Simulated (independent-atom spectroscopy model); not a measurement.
## X-ray reflectivity of BN / Nb / V / Al₂O₃

Model calculation of the specular X-ray reflectivity by Parratt recursion with Névot-Croce roughness and Henke factors; no beam divergence or background; θ is the grazing angle of incidence, not 2θ. Photon energy 10000 eV; layers from the top.

```
layer  density (g/cm³)  thickness (nm)  roughness of its top (nm)
   BN             2.07            16.6                       0.74
   Nb             7.73            9.72                       0.52
    V             5.43            4.93                        0.8
Al₂O₃             3.95       substrate                       0.41
```

| θ (°) | log₁₀ R |
| --- | --- |
| 0.08 | 0.00 |
| 0.11 | 0.00 |
| 0.14 | 0.00 |
| 0.17 | -0.01 |
| 0.2 | -0.02 |
| 0.23 | -0.08 |
| 0.26 | -0.13 |
| 0.29 | -0.22 |
| 0.32 | -0.48 |
| 0.35 | -0.98 |
| 0.38 | -1.45 |
| 0.41 | -1.69 |
| 0.44 | -1.81 |
| 0.47 | -1.94 |
| 0.5 | -2.21 |
| 0.53 | -2.58 |
| 0.56 | -2.86 |
| 0.59 | -2.72 |
| 0.62 | -2.46 |
| 0.65 | -2.37 |
| 0.68 | -2.51 |
| 0.71 | -2.89 |
| 0.74 | -3.54 |
| 0.77 | -4.19 |
| 0.8 | -4.23 |
| 0.83 | -3.61 |
| 0.86 | -3.24 |
| 0.89 | -3.16 |
| 0.92 | -3.31 |
| 0.95 | -3.63 |
| 0.98 | -3.93 |
| 1.01 | -4.04 |
| 1.04 | -4.05 |
| 1.07 | -3.99 |
| 1.1 | -3.95 |
| 1.13 | -4.07 |
| 1.16 | -4.33 |
| 1.19 | -4.60 |
| 1.22 | -4.70 |
| 1.25 | -4.64 |
| 1.28 | -4.48 |
| 1.31 | -4.37 |
| 1.34 | -4.40 |
| 1.37 | -4.56 |
| 1.4 | -4.76 |
| 1.43 | -4.91 |
| 1.46 | -5.13 |
| 1.49 | -5.34 |
| 1.52 | -5.22 |
| 1.55 | -5.07 |
| 1.58 | -5.06 |
| 1.61 | -5.12 |
| 1.64 | -5.19 |
| 1.67 | -5.31 |
| 1.7 | -5.55 |
| 1.73 | -5.81 |
| 1.76 | -5.81 |
| 1.79 | -5.72 |
| 1.82 | -5.67 |
| 1.85 | -5.67 |

The reflectivity stays below one half from 0.32° on. Away from its ends the grid shows 6 minima deeper than 0.02 in log₁₀ R, and log₁₀ R is -5.7 at 1.85°. Above the critical angle this step would barely resolve the fastest fringes.
